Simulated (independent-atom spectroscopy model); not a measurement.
# X-ray reflectivity of InP / Si

Calculated: specular X-ray reflectivity by Parratt recursion with Névot-Croce roughness and Henke factors; no beam divergence or background; θ is the grazing angle of incidence, not 2θ. Photon energy 17479.3 eV; layers from the top.

| layer | density (g/cm³) | thickness (nm) | roughness of its top (nm) |
| --- | --- | --- | --- |
| InP | 4.42 | 20.3 | 0.29 |
| Si | 2.33 | substrate | 0.24 |

(θ (°), log₁₀ R): (0.070, -0.01), (0.090, -0.02), (0.110, -0.05), (0.130, -0.17), (0.150, -0.80), (0.170, -1.69), (0.190, -1.35), (0.210, -1.60), (0.230, -2.29), (0.250, -2.45), (0.270, -2.15), (0.290, -2.24), (0.310, -2.69), (0.330, -3.21), (0.350, -2.84), (0.370, -2.71), (0.390, -2.90), (0.410, -3.43), (0.430, -3.61), (0.450, -3.23), (0.470, -3.17), (0.490, -3.41), (0.510, -3.97), (0.530, -3.93), (0.550, -3.58), (0.570, -3.55), (0.590, -3.84), (0.610, -4.39), (0.630, -4.21), (0.650, -3.89), (0.670, -3.89), (0.690, -4.20), (0.710, -4.74), (0.730, -4.47), (0.750, -4.17), (0.770, -4.19), (0.790, -4.52), (0.810, -5.06), (0.830, -4.72), (0.850, -4.43)

The reflectivity stays below one half from 0.15° on. Away from its ends the grid shows 8 minima deeper than 0.02 in log₁₀ R, and log₁₀ R is -4.4 at 0.85°.
